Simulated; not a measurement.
# Vacancy on the Li site of Li2ThN2

The computed numbers are results of PBEsol, scalar-relativistic (no spin polarisation) in a plane-wave PAW code at 420 eV, Γ-centred 2×2×3 mesh, 0.05 eV Gaussian smearing; PAW files: the program's generated set soft_2.

The chain of runs began from a structure of the Materials Project database, expanded in volume; all values here are this work's own. Such entries can be computed or ordered models and not known phases.

One Li atom is removed from a 2×2×1 supercell (20 sites) at the volume of the relaxed crystal; the cell stays neutral and its atoms are relaxed. The perfect supercell:

```xyz
20
Lattice="7.3358 0.0000 0.0000 -3.6679 6.3530 0.0000 0.0000 0.0000 5.4713" Properties=species:S:1:pos:R:3 pbc="T T T"
Li    0.0000    2.1177    2.2103
Li    1.8340    1.0588    3.2610
N     0.0000    2.1177    4.2278
N     1.8340    1.0588    1.2435
Th    0.0000    0.0000    0.0000
Li   -1.8340    5.2942    2.2103
Li    0.0000    4.2353    3.2610
N    -1.8340    5.2942    4.2278
N     0.0000    4.2353    1.2435
Th   -1.8340    3.1765    0.0000
Li    3.6679    2.1177    2.2103
Li    5.5019    1.0588    3.2610
N     3.6679    2.1177    4.2278
N     5.5019    1.0588    1.2435
Th    3.6679    0.0000    0.0000
Li    1.8340    5.2942    2.2103
Li    3.6679    4.2353    3.2610
N     1.8340    5.2942    4.2278
N     3.6679    4.2353    1.2435
Th    1.8340    3.1765    0.0000
```

Q: What does it cost to form the vacancy, with the atom put into elemental Li in its standard state?

A: 1.57 eV. So small a cell and so coarse a mesh can leave errors of tenths of an eV, and no charge states or corrections are included. The vacancy's nearest images are 5.5 Å away.

The relaxed cell with the vacancy (pressure -1.0 GPa against 0.0 GPa without it; gap zero (metallic) against 2.31 eV):

```xyz
19
Lattice="7.3358 0.0000 0.0000 -3.6679 6.3530 0.0000 0.0000 0.0000 5.4713" Properties=species:S:1:pos:R:3 pbc="T T T"
Li   -0.4328    1.8678    2.3772
Li    1.8340    1.3258    3.1951
N     0.1132    2.1830    4.2599
N     1.8340    0.9720    1.2014
Th    0.0045   -0.0026   -0.1103
Li   -1.8340    5.2942    2.2016
Li    0.2312    4.1018    3.1951
N    -1.8340    5.2942    4.2066
N    -0.0752    4.2787    1.2014
Th   -1.8340    3.1817   -0.1103
Li    4.1007    1.8678    2.3772
N     3.5547    2.1830    4.2599
N     5.5019    1.0588    1.1260
Th    3.6634   -0.0026   -0.1103
Li    1.8340    5.7939    2.3772
Li    3.4367    4.1018    3.1951
N     1.8340    5.1634    4.2599
N     3.7431    4.2787    1.2014
Th    1.8340    3.1765    0.2051
```

The neutral vacancy leaves extra electrons or holes in part-filled levels, which the small cell broadens into a band; a real vacancy in this insulator may well be charged, and its electrons could form moments, which this run without spin can't show.

Q: Atom 11 (Li) hops into the vacancy (2.36 Å between the ideal sites). What barrier does a climbing-image nudged elastic band with 3 inner images give?

A: 0.02 eV, with the band's forces under the loose tolerance of 0.08 eV/Å after 5 iterations. Energies along the band (eV): 0.00, 0.01, 0.02, 0.01, 0.00.

The band ran for 56 s on 8 threads of Arm Neoverse V1, with other jobs on the host, peak memory 1.5 GiB.

No spin–orbit coupling, a notable omission for heavy elements. The cell is a metal with an odd number of electrons, and spin polarisation wasn't tried. The k-mesh is coarse, so small energy differences aren't converged.
